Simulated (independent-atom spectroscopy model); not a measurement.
**X-ray reflectivity of HfO₂ / Al₂O₃**

Calculated: specular X-ray reflectivity by Parratt recursion with Névot-Croce roughness and Henke factors; no beam divergence or background; θ is the grazing angle of incidence, not 2θ. Photon energy 6930.3 eV; layers from the top.

| layer | density (g/cm³) | thickness (nm) | roughness of its top (nm) |
| --- | --- | --- | --- |
| HfO₂ | 8.81 | 2.28 | 0.71 |
| Al₂O₃ | 3.95 | substrate | 0.66 |

(θ (°), log₁₀ R): (0.100, -0.02), (0.150, -0.03), (0.200, -0.04), (0.250, -0.05), (0.300, -0.07), (0.350, -0.49), (0.400, -0.89), (0.450, -1.13), (0.500, -1.31), (0.550, -1.47), (0.600, -1.61), (0.650, -1.74), (0.700, -1.86), (0.750, -1.97), (0.800, -2.09), (0.850, -2.19), (0.900, -2.30), (0.950, -2.41), (1.000, -2.52), (1.050, -2.63), (1.100, -2.73), (1.150, -2.85), (1.200, -2.96), (1.250, -3.07), (1.300, -3.19), (1.350, -3.31), (1.400, -3.43), (1.450, -3.56), (1.500, -3.68), (1.550, -3.82), (1.600, -3.96), (1.650, -4.10), (1.700, -4.24), (1.750, -4.40), (1.800, -4.56), (1.850, -4.72), (1.900, -4.90), (1.950, -5.08), (2.000, -5.27), (2.050, -5.47)

The reflectivity stays below one half from 0.35° on. Away from its ends the grid shows no minima deeper than 0.02 in log₁₀ R, and log₁₀ R is -5.5 at 2.05°.
